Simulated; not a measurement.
Polymorphs of CuI, each relaxed with plane-wave PAW LDA:

A: P4/nmm
a = b = 3.958 Å, c = 6.180 Å, α = β = γ = 90.00°

```json
[
 {"atom": "Cu", "site": "2b", "symmetry": "-4m2", "x": "0.5000", "y": "0.5000", "z": "0.5000"},
 {"atom": "I", "site": "2c", "symmetry": "4mm", "x": "0.0000", "y": "0.5000", "z": "0.2291"}
]
```

B: zinc blende (F-43m)
a = b = c = 5.8612 Å, α = β = γ = 90.00°

```csv
atom,site,symmetry,x,y,z
Cu,4c,-43m,0.2500,0.2500,0.2500
I,4a,-43m,0.0000,0.0000,0.0000
```

Order them by energy per atom at 0 K (lowest first) at the level LDA.

B (+0 meV/atom), A (+10 meV/atom)

Give each one's gap.

A 1.49 eV; B 1.23 eV.

Built on a structure type that need not be the filed one of that space group: A. Not the usual ambient phase: A. Weakly bound layers, chains or molecules computed without a dispersion correction, so cells and soft constants are ill determined: A. All cells were relaxed under the symmetry of their starts (and spin orders); stability against distortions was not tested throughout. Rows with no word on spin ran without spin polarisation. Spin–orbit coupling is left out wherever it is not named.

Energies hold the estimated change up to a 700 eV cutoff; steps of a few meV lie near the error of the meshes.

Potentials: the earlier of the program's two PAW sets. The files were generated under PBE; for other functionals the program regenerates the frozen cores, and for LDA and PBEsol the local potential too.
